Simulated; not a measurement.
MoS2:
```yaml
crystal:
  lattice:
    - [1.57655, 0.91022, 5.99814]
    - [-1.57655, 0.91022, 5.99814]
    - [0.00000, -1.82044, 5.99814]
  atoms:
    - { symbol: Mo, position: [0.99976, 0.99976, 0.99976] }
    - { symbol: S, position: [0.42002, 0.42002, 0.42002] }
    - { symbol: S, position: [0.24624, 0.24624, 0.24624] }
```

Relaxed with PBE+D3(BJ). Special points in fractions of this cell's reciprocal vectors: Γ (0.000, 0.000, 0.000); T (0.500, 0.500, 0.500); H2 (0.818, 0.182, 0.500); H0 (0.500, -0.182, 0.182); L (0.500, 0.000, 0.000); S0 (0.341, -0.341, 0.000); S2 (0.659, 0.000, 0.341); F (0.500, 0.000, 0.500).

List the band energies nearest the valence-band maximum at these points for the unnamed program at the PBE+D3(BJ) with spin–orbit coupling level (PAW).

In eV from the valence-band maximum; about four levels below and three above (degenerate sets whole), none deeper than 8.9 eV; points with the same levels are listed once.

| k | below | above |
|---|---|---|
| Γ | -1.35 -1.35 -1.10 -1.10 | 1.90 1.90 1.98 1.98 |
| T | -2.22 -2.22 0.00 0.00 | 2.03 2.03 2.09 2.09 |
| H2 | -2.89 -2.88 -0.89 -0.75 | 1.01 1.01 2.09 |
| L | -1.64 -1.64 -1.54 -1.54 | 1.57 1.57 1.95 1.95 |
| S0 | -2.97 -2.96 -0.87 -0.73 | 0.97 0.98 2.10 |
| F | -1.89 -1.89 -1.38 -1.38 | 1.51 1.51 2.10 2.10 |

Space group R3m. The cell was relaxed with PBE+D3(BJ) under the symmetry of its start; of distortions, only those at the zone centre were tested. The run is not spin-polarised.

Potentials: the later of the program's two PAW sets.
